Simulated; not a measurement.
Consider the following.

PtS:
```cif
data_Pt2S2
_chemical_formula_sum 'Pt2 S2'
_space_group_name_H-M_alt 'P42/mmc'
_space_group_IT_number 131
_space_group_name_Hall '-P 4c 2'
_cell_length_a 3.53176
_cell_length_b 3.53176
_cell_length_c 6.11148
_cell_angle_alpha 90.000
_cell_angle_beta 90.000
_cell_angle_gamma 90.000
loop_
_atom_site_label
_atom_site_type_symbol
_atom_site_symmetry_multiplicity
_atom_site_Wyckoff_symbol
_atom_site_fract_x
_atom_site_fract_y
_atom_site_fract_z
_atom_site_occupancy
Pt1 Pt 2 c 0.00000 0.50000 0.00000 1
S1 S 2 e 0.00000 0.00000 0.25000 1
```

This is the PBE-relaxed structure.

Q: All from DFT-PBE with PAW potentials, unless another level is named. Give the band gap.

A: 0.41 eV (direct).

Q: Give the formation energy from the elements (no fitted shifts).

A: -0.44 eV/atom.

Q: And the valence-band maximum?

A: at M.

Space group P4_2/mmc. The workflow started from a Materials Project entry (that database holds measured and hypothetical structures alike); the Crystallography Open Database files this formula in space group No. 131, but the cells were not matched. Its standing as an ambient phase is unchecked. Symmetry was held in the PBE relaxation; its stability against distortions is not shown here. No spin polarisation was allowed. The references are the lowest solids computed at this level, not always the standard phases. Scalar-relativistic: spin–orbit coupling is off unless named, which matters more the heavier the elements.

Potentials: the earlier of the program's two PAW sets.
